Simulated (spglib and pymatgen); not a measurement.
```cif
data_Ca3OSn
_chemical_formula_sum 'Ca3 Sn1 O1'
_space_group_name_H-M_alt 'Pm-3m'
_space_group_IT_number 221
_space_group_name_Hall '-P 4 2 3'
_cell_length_a 4.82649
_cell_length_b 4.82649
_cell_length_c 4.82649
_cell_angle_alpha 90.000
_cell_angle_beta 90.000
_cell_angle_gamma 90.000
loop_
_atom_site_label
_atom_site_type_symbol
_atom_site_symmetry_multiplicity
_atom_site_Wyckoff_symbol
_atom_site_fract_x
_atom_site_fract_y
_atom_site_fract_z
_atom_site_occupancy
Ca1 Ca 3 c 0.00000 0.50000 0.50000 1
Sn1 Sn 1 a 0.00000 0.00000 0.00000 1
O1 O 1 b 0.50000 0.50000 0.50000 1
```

Problem. How many optical modes are there at Γ, of which symmetry, and which show in IR and Raman spectra?

Solution. Point group m-3m, 5 atoms in the primitive cell, 15 modes. Γ = 4T1u + T2u. Acoustic: T1u. IR active: 3T1u. Raman active: none. Silent: T2u. (Labels as in phonopy's character tables, standard setting.)

Structure: Materials Project mp-29241, relaxed with DFT. Analysis: spglib and pymatgen, 0.01 Å.
